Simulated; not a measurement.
Profile along the Ni–Ni line in AlNi3 (space group P6_3/mmc)

AlNi3 (space group P6_3/mmc)

```xyz
8
Lattice="5.0044 0.0000 0.0000 -2.5022 4.3339 0.0000 0.0000 0.0000 4.0266" Properties=species:S:1:pos:R:3 pbc="T T T"
Al     2.5022     1.4446     1.0066
Al     0.0000     2.8893     3.0199
Ni     1.2337     0.7123     3.0199
Ni     1.2685     3.6216     1.0066
Ni     0.0000     1.4245     1.0066
Ni     2.5022     2.9094     3.0199
Ni     3.7707     0.7123     3.0199
Ni    -1.2685     3.6216     1.0066
```

Fields along a shortest Ni–Ni line of a (-1 1 0 0) plane (2.47 Å), from Ni to Ni, interpolated on the slice's grid (step about 0.3 Å). All values below come from PBEsol (plane waves to 420 eV, PAW, scalar-relativistic). k mesh 11×11×12. Near the nuclei the fields are pseudised (PAW); where an atom keeps semicore shells as valence, they peak there. AlNi3 was relaxed with its symmetry unable to fall. Relaxed AlNi3 ends ferromagnetic. This structure of AlNi3 comes from the Materials Project and wasn't matched to a measured cell, so whether it has been observed is unchecked; the measured ambient cells at hand have space group No. 221. The magnetic order is the one the run started from; other orders were not tried.

```csv
distance from Ni (Å),valence electron density (e/Å³),"spin density, up minus down (e/Å³)",electron localisation function,ELF of the up spins,ELF of the down spins
0.00,59.88,0.73,x,x,x
0.25,34.54,0.44,x,x,x
0.49,8.14,0.13,x,x,x
0.74,1.49,0.03,0.22,0.22,0.21
0.99,0.45,0.00,0.19,0.19,0.19
1.24,0.34,0.00,0.27,0.25,0.28
1.48,0.46,0.00,0.19,0.19,0.20
1.73,1.48,0.03,0.22,0.22,0.21
1.98,8.13,0.13,x,x,x
2.22,34.59,0.44,x,x,x
2.47,60.56,0.74,x,x,x
```

x: too close to a nucleus for the ELF to mean much.

Density on the Ni–Ni line (2.47 Å) at its midpoint: 0.34 e/Å³. ELF at that point: 0.27.
